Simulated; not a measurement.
Is this Al2N3 stable against decomposition?

The calculation used an electronic-structure code, DFT PBE, scalar-relativistic, plane waves, PAW. All cells share a 420 eV cutoff and Γ-centred k meshes spaced about 0.3 Å⁻¹ or finer (0.25 for metals, 2π included). No spin polarisation.

Energies over the elements count from the elements' standard structures at the same level (N₂ as a molecule), with no fitted energy shifts.

Temperature and zero-point effects are left out. Weakly bound directions are ill-defined at this level, which has no dispersion term (Al2N3 P-3m1).

The competitors are the elements and 1 reference phase of this chemical system (from databases or known types: AlN), relaxed at the same level; other known phases may be missing.

The candidate was reached from: a cell proposed by chemical analogy.

```yaml
crystal:
  lattice:
    - [3.25759, 0.00000, 0.00000]
    - [-1.62879, 2.82115, 0.00000]
    - [0.00000, 0.00000, 15.69899]
  atoms:
    - { symbol: Al, position: [0.66667, 0.33333, 0.43136] }
    - { symbol: Al, position: [0.33333, 0.66667, 0.30030] }
    - { symbol: Al, position: [0.33333, 0.66667, 0.56864] }
    - { symbol: Al, position: [0.66667, 0.33333, 0.69970] }
    - { symbol: N, position: [0.00000, 0.00000, 0.96491] }
    - { symbol: N, position: [0.00000, 0.00000, 0.03509] }
    - { symbol: N, position: [0.33333, 0.66667, 0.43261] }
    - { symbol: N, position: [0.66667, 0.33333, 0.29427] }
    - { symbol: N, position: [0.66667, 0.33333, 0.56739] }
    - { symbol: N, position: [0.33333, 0.66667, 0.70573] }
```

Task: Is it stable, and against what?

Result: Not stable. Its formation energy is -0.912 eV/atom. The lowest competing mixture at this composition is this:

```tsv
phase	space group	source	share of atoms	ΔE_f (eV/atom)
N₂ gas	-	element	0.2000	0.000
AlN	P6_3mc (No. 186)	COD	0.8000	-1.368
```

The mixture lies at -1.094 eV/atom, and the candidate lies 182 meV/atom above it (183 meV/atom from unrounded values). The candidate matches no cell in the subsets of the Crystallography Open Database and the Materials Project at hand. At finite temperature the entropy of the gas favours decomposition further. It holds N–N pairs as short as in free N₂ molecules (shortest 1.10 Å).
